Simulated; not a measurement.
ThRe₂ in the AlB2-type structure

Level of theory: DFT, LDA, scalar-relativistic, no spin polarisation; plane waves to 420 eV with PAW datasets, Γ-centred 8×8×8 mesh, 0.05 eV Gaussian smearing; PAW files: the program's generated set soft_2.

```
Th Re
1.0
     4.22097    0.00000    0.00000
    -2.11049    3.65547    0.00000
     0.00000    0.00000    4.29493
Th Re
1 2
Cartesian
  0.0000 0.0000 0.0000
  0.0000 2.4370 2.1475
  2.1105 1.2185 2.1475
```

The structure was built from a prototype; whether the compound forms in it isn't claimed.

Cell and atoms are those of this level's equilibrium.

The cell has space group P6/mmm (read at 0.01 Å). In it the stress is -0.10, -0.10, 0.01, 0.00, 0.00, 0.00 GPa, so the shape isn't fully relaxed, and the largest force component 0.000 eV/Å. Each change below starts from this cell, without further relaxation. Stress is in GPa, positive in compression, in the order xx, yy, zz, yz, xz, xy; energies are counted from the cell above and are free energies with the smearing's entropy, which match forces and stress in a metal.

Problem. What happens when atom 2 (Re) is moved by 0.02 Å along x?

Solution. The energy changes by 2.9 meV per cell, and the force on it along the shift is -0.283 eV/Å (−F/u = 14.15 eV/Å²). Stress: -0.12, -0.09, -0.02, 0.00, 0.00, -0.51.
```
atom  Fx (eV/Å)      Fy     Fz
 Th1      0.038   0.001  0.000
 Re2     -0.283  -0.001  0.000
 Re3      0.245   0.000  0.000
```
In a harmonic crystal the energy would rise by −½F·u = ½ × 14.15 × 0.02² eV = 2.8 meV, which matches.

Problem. What stress follows from an engineering strain of 1 % in yy, atoms carried along?

Solution. -2.49, -3.16, -1.01, 0.00, 0.00, 0.00 GPa; the energy changes by 6.8 meV per cell.
```
atom  Fx (eV/Å)      Fy     Fz
 Th1      0.000   0.000  0.000
 Re2      0.000   0.096  0.000
 Re3      0.000  -0.096  0.000
```
The change of the stress over the strain gives a clamped-atom stiffness of about 306 GPa for this component, a secant value that lies under the elastic constant in tension and over it in compression, by several per cent for each per cent of strain.
In a harmonic crystal the energy would rise by V(½Cε² − σ₀ε), with σ₀ the stress of the unstrained cell, = 6.7 meV, which matches.

For elements this heavy, spin–orbit coupling would shift levels and gaps; it isn't included here.

Run times: 3 timed runs behind this (LDA single point; inputs of 3 atoms) needed 2.3 to 6.8 s of wall time each, on 4 threads (processor not recorded). Launch command: `dft run input.yaml --threads 4 --pin off --max-ram 4096MiB --backend cpu --events-out ev --progress --plain --runs-dir out`. The program was a development build.
